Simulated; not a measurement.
RhPb:
```yaml
crystal:
  lattice:
    - [3.32317, 0.00000, 0.00000]
    - [0.00000, 3.32317, 0.00000]
    - [0.00000, 0.00000, 3.32317]
  atoms:
    - { symbol: Pb, position: [0.00000, 0.00000, 0.00000] }
    - { symbol: Rh, position: [0.50000, 0.50000, 0.50000] }
```

This is the PBEsol-relaxed structure.

Q: All from PBEsol in a plane-wave PAW code, unless another level is named. Estimate the formation energy from the elements (no fitted shifts).

A: 0.12 eV/atom.

Q: And the density of states at the Fermi level?

A: 1.2 states/eV per atom (mean over ±0.08 eV).

Q: And the gap with spin–orbit coupling?

A: none (metallic).

Space group Pm-3m (CsCl type). The cell is a constructed one: a structure type filled with these elements; neither database checked (COD, Materials Project) lists it. COD files the formula under space group No. 191, so this cell is another polymorph or a model. Whether it is the stable phase at ambient conditions was not checked. Symmetry was held in the PBEsol relaxation; of distortions, only those at the zone centre were tested. No spin polarisation was allowed. The references are the lowest solids computed at this level, not always the standard phases. Scalar-relativistic: spin–orbit coupling is off unless named, which matters more the heavier the elements.

Potentials: the earlier of the program's two PAW sets. The files were generated under PBE; for other functionals the program regenerates the frozen cores, and for LDA and PBEsol the local potential too.
